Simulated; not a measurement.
Formation energies at 0 K from the unnamed program at the PBE level (PAW), against the elements in the same set-up, with no fitted corrections:

```json
[
 {"phase": "LaPd2, I4/mmm (La on 2a, Pd on 4d)", "ΔH_f (eV/atom)": "-0.579"},
 {"phase": "LaPd, Cmcm (La on 4c, Pd on 4c)", "ΔH_f (eV/atom)": "-0.815"},
 {"phase": "LaPd5, P6/mmm (La on 1a, Pd on 3g, Pd on 2c)", "ΔH_f (eV/atom)": "-0.570"}
]
```

Q: Is LaPd3, Cu3Au type stable against these phases and the elements? Estimate its formation energy too.

A: Its ΔH_f is -0.795 eV/atom. The lowest competing mixture is 0.75 LaPd5 + 0.25 LaPd (fractions of atoms) at -0.631 eV/atom, so it lies 164 meV/atom below it and is stable within this set. The full set behind this holds at least three quarters of the ordered compounds of these elements in the selection from the Crystallography Open Database that was checked; others could change the result.

Standing as an ambient phase not checked: LaPd3, Cu3Au type; LaPd2, I4/mmm (La on 2a, Pd on 4d); LaPd, Cmcm (La on 4c, Pd on 4c); LaPd5, P6/mmm (La on 1a, Pd on 3g, Pd on 2c). All cells were relaxed under the symmetry of their starts (and spin orders); stability against distortions was not tested throughout. Rows with no word on spin ran without spin polarisation. Spin–orbit coupling is left out wherever it is not named.

Potentials: the later of the program's two PAW sets.

Formation energies count from the lowest solids of the elements computed at the same level, not from gases.
